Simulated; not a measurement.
How far is this SnAs2 from the hull?

These are results of an electronic-structure code, DFT PBE, scalar-relativistic, plane waves, PAW, not measurements. All cells share a 420 eV cutoff and Γ-centred k meshes spaced at most about 0.3 Å⁻¹ (about 0.25 or finer for metals, 2π included). No spin polarisation.

Energies over the elements count from the elements' standard structures at the same level, with no fitted energy shifts. The references include grey tin.

These are static total energies at zero pressure. In Sn4As3 R-3m an odd number of electrons in the primitive cell allows no gap without spin; a larger cell or a magnetic state could open one. The reference form of As is held partly by dispersion forces, which this level lacks.

The competitors are the elements and 4 reference phases of this chemical system (from databases or known types: Sn3As, Sn3As4, Sn4As3, SnAs), relaxed at the same level; other known phases may be missing.

The candidate was reached from: Hg2Rh type (P4/mmm).

```cif
data_structure
_symmetry_space_group_name_H-M 'P4/mmm'
_symmetry_Int_Tables_number 123
_cell_length_a 4.0000
_cell_length_b 4.0000
_cell_length_c 4.6842
_cell_angle_alpha 90.000
_cell_angle_beta 90.000
_cell_angle_gamma 90.000
_cell_volume 74.95
loop_
_atom_site_label
_atom_site_type_symbol
_atom_site_symmetry_multiplicity
_atom_site_Wyckoff_symbol
_atom_site_fract_x
_atom_site_fract_y
_atom_site_fract_z
_atom_site_occupancy
Sn1 Sn 1 a 0.00000 0.00000 0.00000 1
As1 As 2 e 0.00000 0.50000 0.50000 1
```

Problem. Is it stable, and against what?

Solution. Not stable. Its formation energy is 0.176 eV/atom. The lowest competing mixture at this composition is this:

```csv
phase,space group,source,share of atoms,ΔE_f (eV/atom)
As,-,element,0.4167,-0.0010
Sn4As3,R-3m (No. 166),COD,0.5833,-0.074
```

The lowest database cell of As (-0.0010) lies slightly below the reference, hence the non-zero entry.

The mixture lies at -0.044 eV/atom, and the candidate lies 0.22 eV/atom above it. The candidate matches no cell in the subsets of the Crystallography Open Database and the Materials Project at hand. The margin is far too high for a likely synthesis.
